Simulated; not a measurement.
MgF2 (rutile), relaxed with HSE06 (plane waves, PAW): a = b = 4.6421 Å, c = 3.0560 Å, α = β = γ = 90.00°.

| Item | Result |
|---|---|
| gap (eV) | 9.39 |
| B₀ by P(V) fit (GPa) | 99.2 |

Problem. The same phase is relaxed and computed with LDA in the same code. What are the cell and these values now?

Solution. a = 4.557 Å, b = 4.557 Å, c = 3.014 Å, α = 90.00°, β = 90.00°, γ = 90.00°.

- gap (eV) = 7.08
- B₀ by P(V) fit (GPa) = 111

All cells were relaxed under the symmetry of their starts (and spin orders); stability against distortions was not tested throughout.

Potentials: the earlier of the program's two PAW sets. The files were generated under PBE; for other functionals the program regenerates the frozen cores, and for LDA and PBEsol the local potential too.

The program is a plane-wave DFT code.
